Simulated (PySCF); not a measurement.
H5OSi2+ cation (charge +1, closed-shell singlet; SMILES without the charge: [SiH2]O[SiH3]): values from several kinds of calculation

**Molecular properties.** Highest occupied level: -15.51 eV (CAM-B3LYP/def2-TZVPD, PySCF) [1]. Highest occupied level: -12.77 eV (PBE/def2-TZVPD, PySCF) [1]. Highest occupied level: -13.09 eV (r2SCAN/def2-TZVPD, PySCF) [2]. Orbital gap: 8.29 eV (CAM-B3LYP/def2-TZVPD, PySCF) [1]. Orbital gap: 3.55 eV (PBE/def2-TZVPD, PySCF) [1]. Orbital gap: 4.15 eV (r2SCAN/def2-TZVPD, PySCF) [2].

[1] gas phase, geometry PBE-D3(BJ)/def2-TZVP. [2] gas phase, geometry B3LYP-D3(BJ)/def2-TZVP.

Each value carries the errors of the level beside it; levels differ from row to row.
